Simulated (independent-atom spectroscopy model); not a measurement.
## Ion backscattering of HoAlO₃

Material: HoAlO₃, density 7.929 g/cm³ (from a DFT-relaxed cell). Calculated for a thin film: kinematic factor at the mean atomic weight, Rutherford cross section in the laboratory frame with L'Ecuyer screening, area = atoms × cross section. Energy loss, isotope splitting and nuclear resonances are left out, resolution is ideal, and atoms about as light as the ion give no peak.

Input settings:

```yaml
task: "rbs"
elements: ["Ho", "Al", "O"]
counts: [1, 1, 3]
density: 7.929   # g/cm^3
ion: "He"
ion_energy: 1.5   # MeV
scattering_angle: 170   # deg
```

Conditions: 1.5 MeV ⁴He ions, scattering angle 170°.

```
energy (keV)  assignment  relative intensity  kinematic factor  cross section (b/sr)
         544           O                 3.8            0.3625                 0.132
         829          Al                 3.7            0.5525                 0.378
        1362          Ho               100.0            0.9081                  10.3
```

Q: How do the shares of the listed intensity compare with the atomic fractions?

A: Ho: 93.0 % of the intensity, 20.0 % of the atoms; O: 3.6 % of the intensity, 60.0 % of the atoms; Al: 3.4 % of the intensity, 20.0 % of the atoms. The Rutherford cross section grows roughly as Z².
